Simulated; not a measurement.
A plane-wave DFT run (scalar-relativistic PAW potentials unless the input names others): input and command.

```yaml
crystal:
  lattice:
    - [4.1468097509, 0.0, 0.0]
    - [0.0, 4.1468097509, 0.0]
    - [0.0, 0.0, 5.5624952387]
  atoms:
    - { symbol: Ag, position: [0.0, 0.0, 0.0] }
    - { symbol: Bi, position: [0.5, 0.5, 0.5] }
    - { symbol: Se, position: [0.5, 0.5, 0.0] }
    - { symbol: S, position: [0.0, 0.0, 0.5] }
basis:
  ecutwfc: 420
kpoints:
  Mp_grid: { grid: [14, 14, 10] }
hamiltonian:
  xc: pbe
scf:
  occupations: { method: gaussian, width: 0.15 }
  max_iter: 75
output:
  forces: true
  eigenvalues: true
  stress: true
```

```bash
dft run input.yaml --threads 1 --pin off --max-ram 2560MiB --backend cpu --events-out ev --progress --plain --runs-dir out
```

Question: Will this input run?

Answer: The program refuses it, because of a misspelt key (the key kpoints.mp_grid typed as Mp_grid). With the key spelt rightly it is accepted.

Abridged log:
```
Error: YAML parse error: error: line 14 column 3: unknown field `Mp_grid`, expected one of mp_grid, list, band_path, initial_grid, further_shifts
  --> <input>:14:3
   |
12 |   ecutwfc: 420
13 | kpoints:
14 |   Mp_grid: { grid: [14, 14, 10] }
   |   ^ unknown field `Mp_grid`, expected one of mp_grid, list, band_path, initial_grid, further_shifts
15 | hamiltonian:
16 |   xc: pbe
   |
```